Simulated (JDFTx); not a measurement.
surface: HfH2(110), H outermost, slab composition Hf3H8
bulk: HfH2, I4/mmm, lattice of mp-27731 (not re-optimised)
slab: 11 atoms in 7 planes, 1x1, 7.3 Å between the outermost planes
in-plane cell: 3.254 × 3.254 Å, 10.50 Å²
cell height: 23.3 Å
sampling: 6×6×1 k mesh, Fermi smearing 0.01 Ha, no spin polarisation

Whether this polymorph is the ambient one wasn't checked. Neither spin polarisation nor a larger cell was tried.

All numbers are PBE, GBRV ultrasoft potentials, plane waves to 20/100 Ha results from JDFTx (a modified build), not measurements. Vacuum. The outer atoms relax from bulk positions, keeping the cell's symmetry; the lattice is not PBE's own optimum in this code, and that strain can shift the moves by a few hundredths of an ångström. Input:

```
lattice \
  6.1498455205 -0.8074366227 0.0000000000 \
  0.0000000000 6.0966093844 0.0000000000 \
  0.0000000000 0.0000000000 44.0306187038
coords-type Lattice
ion H 0.0000000000 0.5000000000 -0.1575699450 1
ion H 0.5000000000 0.0000000000 -0.1575699450 1
ion H 0.5000000000 0.0000000000 -0.0525233150 0
ion H 0.0000000000 0.5000000000 -0.0525233150 0
ion H 0.0000000000 0.5000000000 0.0525233150 0
ion H 0.5000000000 0.0000000000 0.0525233150 0
ion H 0.5000000000 0.0000000000 0.1575699450 1
ion H 0.0000000000 0.5000000000 0.1575699450 1
ion Hf 0.5000000000 0.5000000000 -0.1050466300 0
ion Hf 0.0000000000 0.0000000000 0.0000000000 0
ion Hf 0.5000000000 0.5000000000 0.1050466300 0
ion-species pseudo/h_pbe_v1.4.upf
ion-species pseudo/hf_pbe_v1.upf
elec-cutoff 20 100
elec-ex-corr gga-PBE
coulomb-interaction Slab 001
coulomb-truncation-embed 0 0 0
kpoint-folding 6 6 1
elec-smearing Fermi 0.01
lcao-params 10
elec-n-bands 37
electronic-scf nIterations 100 energyDiffThreshold 1e-07
ionic-minimize nIterations 10 energyDiffThreshold 1e-5 knormThreshold 4e-4
dump-name vac.$VAR
dump End State Ecomponents EigStats BandEigs Forces ElecDensity IonicPositions Fillings Kpoints Dtot
```

**Question.** How far do the free atoms of the upper face move along the normal, and how much energy is released?

**Answer.** H (atom 7) -0.17 Å, H (atom 8) -0.17 Å (positive: outward). The free energy falls by 0.272 eV per cell, 207 mJ/m².
